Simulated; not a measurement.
Input:

SiO$_{2}$:
```
SiO2
1.0
   -4.46976     4.46976     2.61603
    4.46976    -4.46976     2.61603
    4.46976     4.46976    -2.61603
Si O
4 8
Cartesian
  1.58196   1.58196   0.00000
  2.88780   2.88780   2.61603
  2.88780  -2.88780   2.61603
 -2.88780   2.88780   2.61603
  2.23488   2.23488   1.30802
 -2.23488   2.23488   1.30802
  2.23488   2.23488  -1.30802
  2.23488  -2.23488   1.30802
  1.86703   0.00000   0.00000
  7.07249   0.00000   0.00000
  0.00000   1.86703   0.00000
  0.00000   7.07249   0.00000
```

This is the r²SCAN-relaxed structure.

Question: All from r²SCAN in a plane-wave PAW code, unless another level is named. Predict the highest zone-centre frequency (without LO–TO term).

Answer: 1248 cm^-1.

Question: What about the bulk modulus (Birch–Murnaghan fit)?

Answer: 137 GPa.

Space group I4/mmm. The workflow started from a Materials Project entry (that database holds measured and hypothetical structures alike); the Crystallography Open Database copy checked does not list it. It is not the phase usual at ambient conditions (space group No. 92, 152, 154). Symmetry was held in the r²SCAN relaxation. At this level the phase is dynamically unstable (imaginary phonons).

Potentials: the earlier of the program's two PAW sets. The files were generated under PBE; for other functionals the program regenerates the frozen cores, and for LDA and PBEsol the local potential too.
